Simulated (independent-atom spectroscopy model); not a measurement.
## Th₂S₅: electron-excited X-ray lines

Material: Th₂S₅, density 6.902 g/cm³ (from a DFT-relaxed cell). Calculated thin-foil intensities (RBEB ionisation, xraylib yields and rates) for an ideal detector. Only a fixed set of main lines is modelled (Kα, Kβ; from Sc Lℓ, Lη, Lα, Lβ1-4,6,15, Lγ1-3; from Gd Mα and Mβ, which are rough), and Siegbahn partners within 80 eV are merged at their weighted mean. Lines under 0.5 % are left out.

Conditions: 80 keV beam, spectrum up to 10 keV.

```
energy (keV)  assignment  relative intensity
       2.307     S Kα1,2               100.0
       2.464     S Kβ1,3                 6.2
       2.996    Th Mα1,2                75.3
       3.147       Th Mβ                43.8
```

**Question.** How do the shares of the listed intensity compare with the atomic fractions?

**Answer.** Th: 52.9 % of the intensity, 28.6 % of the atoms; S: 47.1 % of the intensity, 71.4 % of the atoms. Ionisation cross sections and fluorescence yields differ from line to line.
